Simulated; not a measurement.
## CaSi2, first-principles data

CaSi₂:
```xyz
3
Lattice="1.9216 1.1094 5.2825 -1.9216 1.1094 5.2825 0.0000 -2.2188 5.2825" Properties=species:S:1:pos:R:3 pbc="T T T"
Ca     0.0000     0.0000     0.0000
Si     0.0000     0.0000    12.7190
Si     0.0000     0.0000     3.1284
```

Space group R-3m (No. 166); conventional cell a = b = 3.8431 Å, c = 15.8475 Å, α = β = 90.00°, γ = 120.00°.

Method: the unnamed program at the PBE level (PAW). Structure relaxed to zero pressure with the same functional. Other levels are named where they apply.

**Cell and energy**

- Volume per atom: 22.52 Å³
- Density: 2.37 g/cm³
- Formation energy from the elements (no fitted shifts): -0.38 eV/atom

**Electronic structure**

* **Electronic character**: metallic (no gap)
* **Density of states at the Fermi level**: 0.24 states/eV per atom (mean over ±0.08 eV)

**Mechanics**

- Bulk modulus (Birch–Murnaghan fit): 61.7 GPa
- Pressure derivative B′: 4.1
- Elastic constants (relaxed ions, GPa): C11 = 130, C12 = 36.6, C13 = 23.7, C14 = 4.7, C33 = 128, C44 = 42.8
- Mechanical stability: stable (all eigenvalues of C positive)
- Hill bulk and shear moduli: 61.8 and 46.4 GPa
- Young's modulus: 111 GPa
- Poisson's ratio: 0.20
- Debye temperature from the elastic constants: 515 K

**Phonons**

- Highest zone-centre frequency: 411 cm⁻¹
- Zone-centre stability: no imaginary mode at Γ

**Charges**

Bader charges: Ca +1.30, Si -0.65 e

The workflow started from a Materials Project entry (that database holds measured and hypothetical structures alike); the Crystallography Open Database copy checked does not list it. COD files the formula under space group No. 164, so this cell is another polymorph or a model. Its standing as an ambient phase is unchecked. The cell was relaxed with PBE under the symmetry of its start. As this level gives no gap, shear constants depend on the k-mesh and smearing (Fermi–Dirac, 0.1 eV here). As this level gives no gap, phonon frequencies hold no LO–TO term and depend on the k-mesh and smearing (Fermi–Dirac, 0.1 eV here). The references are the lowest solids computed at this level, not always the standard phases.

Potentials: the later of the program's two PAW sets.
